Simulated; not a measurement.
CaI2 (CdI2 type, space group No. 164) at seven volumes, PBE+D3(BJ) (plane waves, PAW), shape and atoms relaxed at each. One row is withheld.

| V (Å³/atom) | P (GPa) |
|---|---|
| 35.737 | 1.81 |
| 36.915 | 1.06 |
| 38.093 | 0.47 |
| 39.271 | 0.00 |
| 40.449 | ? |
| 41.627 | -0.59 |
| 42.805 | -0.72 |

Question: Fit the shown pressures and predict the withheld one.

Answer: P = (3/2)B₀(x^(7/2) − x^(5/2))[1 + (3/4)(B′ − 4)(x − 1)] with x = (V₀/V)^(2/3). Least squares on the six rows gives V₀ = 39.301 Å³/atom, B₀ = 12.8 GPa, B′ = 8.81. At V = 40.449, x = 0.9810 and P = -0.32 GPa. The run itself gave -0.35 GPa.

Space group P-3m1 (CdI2 type). The workflow started from a Materials Project entry (that database holds measured and hypothetical structures alike); the Crystallography Open Database files this formula in space group No. 164, but the cells were not matched. Its standing as an ambient phase is unchecked. The PBE+D3(BJ) relaxation kept the symmetry of its start; phonons on a q-mesh show no instability. Scalar-relativistic: spin–orbit coupling is off unless named, which matters more the heavier the elements.

Potentials: the later of the program's two PAW sets.
